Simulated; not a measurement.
SnSe (rock salt), conventional cell a = 5.9497 Å, b = 5.9497 Å, c = 5.9497 Å, α = 90.00°, β = 90.00°, γ = 90.00°. The calculation uses the primitive cell of 2 atoms, to which meshes and values per cell refer.

E(V) scan at fixed shape, V₀ the volume above. Symmetry pins the atoms to their sites.

Method: PBEsol (plane waves to 420 eV, PAW, scalar-relativistic). k mesh 10×10×10 (Γ-centred), Fermi-Dirac smearing 0.05 eV. E stands for the smeared free energy. SnSe was relaxed with its symmetry unable to fall. The relaxation of SnSe began in P3_121 and ended in this group. This is one of several known forms of SnSe; the measured ambient cells at hand have space group No. 62. ΔE is measured from the relaxed starting cell.

Give the computed ΔE (eV/atom) at V/V₀ = 0.940, 0.952, 0.976, 0.988, 1.012, 1.060.


```csv
V/V₀,ΔE (eV/atom)
0.940,0.0183
0.952,0.0115
0.976,0.0027
0.988,0.0007
1.012,0.0007
1.060,0.0149
```

(A scan under strain: stresses follow from slopes of the energy per volume, elastic moduli from its curvatures.)
